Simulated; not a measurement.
## Convergence of TeAs with the plane-wave cutoff

Computed with DFT r2SCAN, scalar-relativistic, plane waves, PAW.

```
Te As
1.0
    -0.05427    2.92907    2.91670
     2.92744   -0.05399    2.91643
     2.94944    2.95078   -0.07598
Te As
1 1
Direct
  0.50506 0.49230 0.50862
  0.99679 0.01047 0.98610
```

```
Γ-centred k-mesh               : 8×8×8
occupation rule                : Gaussian smearing, 0.1 eV
spin treatment                 : unpolarised
valence charge of the PAW sets : Te 16, As 15
```

The atoms stay fixed while the plane-wave cutoff is varied. ΔE is the energy extrapolated to zero smearing, less that of the reference run (600 eV). The cell was strained and its atoms displaced at random, so that forces don't vanish. Spin–orbit coupling is left out. Pressure is positive in compression and holds a correction for the finite cutoff (Pulay stress).

Times are rough; the reference took 100 s on 1 thread of Intel(R) Xeon(R) Processor @ 2.50GHz (Skylake/Cascade Lake), on a shared host, peak memory 0.86 GiB.

Task: Tried: 200, 250, 300, 350, 500, 600 eV. From which plane-wave cutoff on does the energy per atom stay within 100, 10 and 1 meV of the reference?

Result: 300 for 100 meV, 350 for 10 meV, 500 for 1 meV. The reference itself isn't shown to be converged. At 350 eV, where the energy is within 10 meV, force components already agree to within 0.001 eV/Å, where the largest force is 0.365 eV/Å.

```csv
cutoff (eV),ΔE (meV/atom),P (GPa),largest change of a force component (eV/Å),plane waves at Γ,wall time (s)
200,6540,-4.54,0.253,331,23
250,835,-0.17,0.010,485,38
300,69.4,-0.41,0.012,603,44
350,5.30,-0.45,0.001,757,50
500,0.44,-0.45,0.000,1329,94
600,0.00,-0.45,0.000,1759,100
```